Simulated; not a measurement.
Data sheet: Mo$_{2}$N (DFT)

Mo$_{2}$N:
```cif
data_Mo4N2
_chemical_formula_sum 'Mo4 N2'
_space_group_name_H-M_alt 'P 1'
_space_group_IT_number 1
_cell_length_a 4.94095
_cell_length_b 4.94095
_cell_length_c 4.94095
_cell_angle_alpha 129.812
_cell_angle_beta 129.812
_cell_angle_gamma 73.708
loop_
_space_group_symop_operation_xyz
  'x, y, z'
loop_
_atom_site_label
_atom_site_type_symbol
_atom_site_fract_x
_atom_site_fract_y
_atom_site_fract_z
_atom_site_occupancy
Mo1 Mo 0.98921 0.48921 0.50000 1
Mo2 Mo 0.23921 0.23921 0.00000 1
Mo3 Mo 0.76079 0.76079 0.00000 1
Mo4 Mo 0.51079 0.01079 0.50000 1
N1 N 0.25000 0.75000 0.50000 1
N2 N 0.50000 0.50000 0.00000 1
```

Space group I4_1/amd (No. 141), anti-anatase; conventional cell a = b = 4.191 Å, c = 7.907 Å, α = β = γ = 90.00°.

Method: LDA (plane waves, PAW). Geometry: relaxed at this level of theory. Other levels are named where they apply.

**Cell and energy**

```
Property                                                      Result
-----------------------------------------------------  -------------
Volume per atom                                             11.57 Å³
Density                                                   9.85 g/cm³
Formation energy from the elements (no fitted shifts)  -526 meV/atom
```

**Electronic structure**

```
Quantity                                                                     Value
------------------------------------  --------------------------------------------
Electronic character                                             metallic (no gap)
Density of states at the Fermi level  0.77 states/eV per atom (mean over ±0.08 eV)
```

**Mechanics**

```
Property                                Value
----------------------------------  ---------
Bulk modulus (Birch–Murnaghan fit)  3270 kbar
Pressure derivative B′                    4.8
```

**Phonons**

```
Property                                                 Value
-----------------------------  -------------------------------
Highest zone-centre frequency                        654 cm^-1
Zone-centre stability          unstable, softest mode 24i cm⁻¹
```

The workflow started from a Materials Project entry (that database holds measured and hypothetical structures alike); the Crystallography Open Database files this formula in space group No. 141, but the cells were not matched. Its standing as an ambient phase is unchecked. The cell was relaxed with LDA under the symmetry of its start; phonons show weakly imaginary modes. No spin polarisation was allowed. As this level gives no gap, phonon frequencies hold no LO–TO term and depend on the k-mesh and smearing (Fermi–Dirac, 0.1 eV here). The references are the lowest solids computed at this level, not always the standard phases (solids in place of the gases). Spin–orbit coupling is left out wherever it is not named.

Potentials: the earlier of the program's two PAW sets. The files were generated under PBE; for other functionals the program regenerates the frozen cores, and for LDA and PBEsol the local potential too.
